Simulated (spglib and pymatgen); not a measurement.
**NiH₂O₂ structure problem**

A powder of NiH₂O₂ is trigonal.

Simulated powder pattern, Mo Kα, λ = 0.71073 Å (kinematic, ideal powder, no thermal factors, no anomalous dispersion; the 18 strongest lines at most, above 1 %, up to 2θ = 45°):

```tsv
2θ (°)	I/Imax (%)
9.11	80
15.09	33
17.66	100
18.28	4.2
23.79	52
26.29	28
27.88	23
30.45	5.0
31.58	18
31.85	15
32.21	5.5
35.75	12
38.47	4.6
40.22	4.4
40.66	3.6
41.54	6.3
41.75	10
44.92	10
```

Problem. Assign Miller indices and find the cell.

Solution. Centring P, a = 3.125 Å, b = 3.125 Å, c = 4.473 Å, α = 90.00°, β = 90.00°, γ = 120.00°. Lines: 9.11° (0001), 15.09° (1 0 -1 0), 17.66° (1 0 -1 1)+(0 1 -1 1), 18.28° (0002), 23.79° (1 0 -1 2)+(0 1 -1 2), 26.29° (1 1 -2 0), 27.88° (1 1 -2 1), 30.45° (2 0 -2 0), 31.58° (0 1 -1 3)+(1 0 -1 3), 31.85° (0 2 -2 1)+(2 0 -2 1), 32.21° (1 1 -2 2), 35.75° (0 2 -2 2)+(2 0 -2 2), 38.47° (1 1 -2 3), 40.22° (0 1 -1 4)+(1 0 -1 4), 40.66° (2 1 -3 0), 41.54° (2 0 -2 3)+(0 2 -2 3), 41.75° (2 1 -3 1)+(1 2 -3 1), 44.92° (2 1 -3 2)+(1 2 -3 2). The structure behind the pattern has space group P-3m1 (No. 164); the lines alone need not fix it.

Coordinates from mp-27912 of the Materials Project (computed, not measured). (spglib and pymatgen; tolerance 0.01 Å.)
